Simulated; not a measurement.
MgCdS2 as one 4-atom ordering (P3m1) on the wurtzite lattice, relaxed with r2SCAN, was run under altered settings. All numbers are computed, without spin polarisation but where a row says otherwise.

```
CELL_PARAMETERS angstrom
4.09336 0.00000 0.00000
-2.04668 3.54495 0.00000
0.00000 0.00000 6.62611
ATOMIC_POSITIONS crystal
Mg 0.33333 0.66667 0.99568
Cd 0.66667 0.33333 0.50190
S 0.33333 0.66667 0.36607
S 0.66667 0.33333 0.88635
```

The base run's other keys:
```yaml
kpoints:
  mp_grid: { grid: [6, 6, 2] }
hamiltonian:
  xc: hse06
scf:
  occupations: { method: fixed }
  n_extra_bands: 5
```

It takes 14 iterations with 1835 plane waves at 420 eV and 14 k points, and leaves a mean stress of +0.12 GPa. The gap over this mesh is 3.021 eV. It ran on 4 threads of Intel(R) Xeon(R) 6975P-C (Granite Rapids), with other jobs on the host.

Outcomes, with energy and stress as changes against the base:

| setting | outcome | ΔF (meV/atom) | Δ mean stress (GPa) | gap on the mesh (eV) | iterations | wall time |
| --- | --- | --- | --- | --- | --- | --- |
| PBE hybrid, exx coeff 0.05, omega 0.2078 1/Å | converged | – | +0.9 | 2.184 | 12 | 16 s |
| PBE hybrid, exx coeff 0.1, omega 0.3 1/Å | converged | – | +0.7 | 2.311 | 14 | 18 s |
| scf.exx.max_outer_iter: 2 | converged | 0.0 | 0.0 | 3.021 | 17 | 17 s |
| scf.occupations: cold 0.001 | converged | 0.0 | 0.0 | 3.021 | 14 | 16 s |

A dash marks a value that wasn't obtained or can't be compared. Stress is positive in compression. The base took 17 s. The base's mesh is coarse for a hybrid, so its own values aren't converged.

- PBE hybrid, exx coeff 0.05, omega 0.2078 1/Å. That is 5 % exact exchange, screened with ω = 0.2078 1/Å, against HSE06's 25 % screened at 0.208 1/Å. The mean stress moves by +0.9 GPa and the gap on the mesh by -0.837 eV (to 2.184). Totals of different functionals aren't comparable.
- PBE hybrid, exx coeff 0.1, omega 0.3 1/Å. That is 10 % exact exchange, screened with ω = 0.3 1/Å, against HSE06's 25 % screened at 0.208 1/Å. The mean stress moves by +0.7 GPa and the gap on the mesh by -0.709 eV (to 2.311). Totals of different functionals aren't comparable.

Within 1 meV an atom, 0.1 GPa and 0.005 eV of the base stay: scf.exx.max_outer_iter: 2; scf.occupations: cold 0.001.

Spin-orbit coupling is left out.

The program warns that its thresholds are loose for a hybrid's stress.

The meshes of the hybrids are coarse, so their gaps aren't converged to the digits shown.
